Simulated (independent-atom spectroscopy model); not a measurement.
**NaMgMn₂O₄: X-ray fluorescence**

Material: NaMgMn₂O₄, density 4.253 g/cm³ (from a DFT-relaxed cell). Calculated with the Sherman equation for a thick sample under monochromatic light: primary fluorescence only, ideal detector. Only a fixed set of main lines is modelled (Kα, Kβ; from Sc Lℓ, Lη, Lα, Lβ1-4,6,15, Lγ1-3; from Gd Mα and Mβ, which are rough), and Siegbahn partners within 80 eV are merged at their weighted mean. Lines under 1 keV or 0.3 % are left out.

Conditions: 20.216 keV photons, incidence 60°, take-off 40° from the surface.

```tsv
energy (keV)	assignment	relative intensity	depth (μm)
5.895	Mn Kα1,2	100.0	20
6.490	Mn Kβ1,3	17.0	26
```

The depth is the 1/e sampling depth of each line in this geometry.

No peak is listed for Na, Mg, O: its lines are not excited, lie outside the range or fall under the cut.
